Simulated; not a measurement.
**CsBC4N4 — quadrupolar parameters**

The cell is a measured structure from the Crystallography Open Database (COD), its atoms then relaxed with PBE in this cell.

Space group I4_1/a:1 (No. 88); a = 7.3000, c = 15.3400 Å.

| site | Wyckoff | site symmetry | x | y | z |
| --- | --- | --- | --- | --- | --- |
| Cs | 4a | -4.. | 0.0000 | 0.5000 | 0.2500 |
| B | 4b | -4.. | 0.5000 | 0.0000 | 0.2500 |
| C | 16f | 1 | 0.6442 | 0.1054 | 0.1913 |
| N | 16f | 1 | 0.7513 | 0.1845 | 0.1498 |

One atom of each set is listed; the run and its k-mesh use a cell of 20 atoms with edges of 9.25, 9.25, 9.25 Å.

All values are calculated (DFT, PBE, plane waves and PAW, scalar-relativistic, 420 eV cutoff, Γ-centred 6×6×6 k-points, Fermi–Dirac smearing 0.05 eV), not measured.

Conventions: |V_zz| ≥ |V_yy| ≥ |V_xx|, η = (V_xx − V_yy)/V_zz, C_Q = eQV_zz/h.

Cs-133: I = 7/2, Q = -3.430 mb; ¹⁰B: I = 3, Q = 84.59 mb; N-14: I = 1, Q = 20.44 mb. Nuclear quadrupole moments: year-2017 set (Pyykkö).

Task: Which values are expected at the nuclei?

Result: 

| site | atoms | first shell | V_zz (10²¹ V/m²) | η | C_Q (MHz) |
| --- | --- | --- | --- | --- | --- |
| Cs | 2 | 8 N at 3.22–3.31 Å | -2.59 | 0.00 | 0.215 |
| B | 2 | 4 C at 1.59 Å | 0.011 | 0.00 | 0.023 |
| C | 8 | 1 N at 1.16 Å, 1 B at 1.59 Å, angle 179° | -4.45 | 0.03 | – |
| N | 8 | 1 C at 1.16 Å; also 2 Cs at 3.22–3.31 Å | -8.39 | 0.01 | -4.15 |

An axis of threefold or higher order runs through Cs and B, so V_zz lies along it and η is zero. At C V_zz points along the shorter of its two bonds, to N (within 1°). At N V_zz points along its bond to C (within 1°).

C has no stable isotope with a ground-state quadrupole moment in the table, so no C_Q is given.

Without spin–orbit coupling (the program notes it for Cs) the gradients can shift by some per cent, and by up to a factor of two, as the program warns. The database entry as given showed forces above 3 eV/Å or a pressure above 30 GPa, though relaxing it moves no atom far.

The relaxation (4 steps) took 3.9 min of wall time (7.6 min of CPU time) and 1.4 GiB at its peak, on 2 threads of Intel Xeon Processor @ 2.50GHz (Skylake/Cascade Lake) (x86_64; 62 cores open to the job, memory cap 5.0 GiB, no GPU), a shared host with a load of 0.7 a core.
